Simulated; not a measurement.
The pattern below was simulated from one relaxed polymorph of PtS$_{2}$. Calculation: r2SCAN+rVV10 (plane waves to 500 eV, PAW, scalar-relativistic).

Simulated powder pattern, Cu Kα, λ = 1.54184 Å (kinematic, ideal powder, no thermal factors, no anomalous dispersion; the 22 strongest lines at most, above 1 %, up to 2θ = 90°):

```tsv
2θ (°)	d (Å)	I/Imax (%)
7.55	11.706	4.9
15.14	5.853	100
29.25	3.053	9.6
30.25	2.955	63
30.55	2.927	7.0
33.09	2.707	15
37.40	2.405	59
42.80	2.113	13
49.03	1.858	23
51.86	1.763	20
54.35	1.688	23
55.93	1.644	12
61.22	1.514	9.0
61.40	1.510	6.7
63.42	1.467	5.4
65.67	1.422	11
71.49	1.320	5.2
74.14	1.279	7.0
79.76	1.202	4.4
84.32	1.149	7.6
86.42	1.126	4.8
88.31	1.107	11
```

### Question
Which polymorph is it?
A) P-3m1 (No. 164), hP6; a = b = 3.526 Å, c = 11.706 Å, α = β = 90.00°, γ = 120.00°
B) P6₃mc (No. 186), hP6; a = b = 3.537 Å, c = 10.690 Å, α = β = 90.00°, γ = 120.00°
C) P-6m2 (No. 187), hP9; a = b = 3.4437 Å, c = 16.8863 Å, α = β = 90.00°, γ = 120.00°
D) P6₃/mmc (No. 194), hP6; a = b = 3.523 Å, c = 12.431 Å, α = β = 90.00°, γ = 120.00°

### Answer
A, P-3m1 (No. 164), hP6; a = b = 3.526 Å, c = 11.706 Å, α = β = 90.00°, γ = 120.00°. Strongest lines: 15.14° (0002), 30.25° (1 0 -1 1)+(0 1 -1 1), 37.40° (1 0 -1 3)+(0 1 -1 3), 49.03° (1 0 -1 5)+(0 1 -1 5). It lies 24 meV/atom above P-3m1, hP3, CdI2 type, the lowest among the structures calculated here.

Each run could gain symmetry but not lose that of its start, so entries can be saddle points. All of these are generated cells (placed on structure types, drawn at random, substituted or restacked) that were not matched to a known phase here.

No spin polarisation in the result.
